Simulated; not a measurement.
Notes on NbP

```xyz
2
Lattice="0.0000 2.8080 2.8080 2.8080 0.0000 2.8080 2.8080 2.8080 0.0000" Properties=species:S:1:pos:R:3 pbc="T T T"
Nb    0.0000    0.0000    0.0000
P     1.4040    1.4040    1.4040
```

Method: r2SCAN, with U_eff = 2.54 eV on Nb d (all-electron-ortho-atomic projectors), collinear spin; PAW, plane waves to 500 eV, 7×7×7 Γ-centred mesh, fermi-dirac occupations (width 0.1 eV), atoms fixed.

Magnetic state (reached from a saved solution, and it need not be the lowest): Nb1 up.

**Question.** Is the cell too large or too small?

**Answer.** The pressure is 8.1 GPa (compression positive), so with the atoms held at these fractions the cell would first expand.

**Question.** What is the band gap?

**Answer.** The gap is 0.23 eV, indirect or between spins (the least direct gap found is 0.34 eV).

**Question.** Give the spin moments.

**Answer.** Nb1 +1.94 μB of spin moment in Bader basins; net size 2.00 μB a cell.

**Question.** Which orbitals make up the band edges?

**Answer.** Within 0.7 eV of the edges, the states project mainly on Nb d (91 %) below the gap and on Nb d (66 %) and P p (17 %) above it.

Origin: a known structure type with other elements, at an estimated volume, so it need not be a known compound. Caveats: the mesh misses a band edge that the path finds.

Time and hardware: the run behind this (2 atoms in its input) took 24 s (wall time) on one thread (processor not recorded). The program was a development build.
